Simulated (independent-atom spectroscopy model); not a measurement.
Ion backscattering of CsNbNiO₂F₄

Material: CsNbNiO₂F₄, density 4.489 g/cm³ (from a DFT-relaxed cell). Calculated for a thin film: kinematic factor at the mean atomic weight, Rutherford cross section in the laboratory frame with L'Ecuyer screening, area = atoms × cross section. Energy loss, isotope splitting and nuclear resonances are left out, resolution is ideal, and atoms about as light as the ion give no peak.

Conditions: 2 MeV ⁴He ions, scattering angle 120°.

```tsv
energy (keV)	assignment	relative intensity	kinematic factor	cross section (b/sr)
927	O	4.0	0.4635	0.137
1052	F	10.3	0.5258	0.177
1629	Ni	26.0	0.8147	1.79
1757	Nb	55.7	0.8787	3.84
1827	Cs	100.0	0.9136	6.89
```
